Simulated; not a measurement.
# Computed properties of BaN2

BaN2:
```
CELL_PARAMETERS angstrom
      3.51984     2.17514     0.00000
     -3.51984     2.17514     0.00000
     -1.83236     0.00000     6.95629
ATOMIC_POSITIONS crystal
  Ba 0.79615 0.79615 0.75000
  Ba 0.20385 0.20385 0.25000
  N  0.15277 0.55717 0.54541
  N  0.84723 0.44283 0.45459
  N  0.55717 0.15277 0.95459
  N  0.44283 0.84723 0.04541
```

Space group C2/c (No. 15); conventional cell a = 7.040 Å, b = 4.350 Å, c = 7.194 Å, α = γ = 90.00°, β = 104.76°.

Method: the unnamed program at the PBEsol level (PAW). Structure relaxed to zero pressure with the same functional. Other levels are named where they apply.

### Cell and energy

```json
{
  "volume_per_atom": "17.75 Å³",
  "density": "5.16 g/cm³",
  "Formation energy from the elements (no fitted shifts)": "-0.66 eV/atom"
}
```

### Electronic structure

```json
{
  "electronic_character": "metallic (no gap)",
  "Density of states at the Fermi level": "0.45 states/eV per atom (mean over ±0.08 eV)",
  "Gap with spin–orbit coupling": "none (metallic)"
}
```

### Mechanics

```json
{
 "Bulk modulus (Birch–Murnaghan fit)": "57.4 GPa",
 "Pressure derivative B′": "5.3"
}
```

### Phonons

```json
{
 "highest_zone_centre_frequency": "1603 cm^-1",
 "zone_centre_stability": "no imaginary mode at Γ"
}
```

The workflow started from a Materials Project entry (that database holds measured and hypothetical structures alike); the Crystallography Open Database copy checked does not list it. Whether it is the stable phase at ambient conditions was not checked. The PBEsol relaxation kept the symmetry of its start. As this level gives no gap, phonon frequencies hold no LO–TO term and depend on the k-mesh and smearing (Fermi–Dirac, 0.1 eV here). The references are the lowest solids computed at this level, not always the standard phases (solids in place of the gases). Spin–orbit coupling is left out wherever it is not named.

Potentials: the later of the program's two PAW sets.
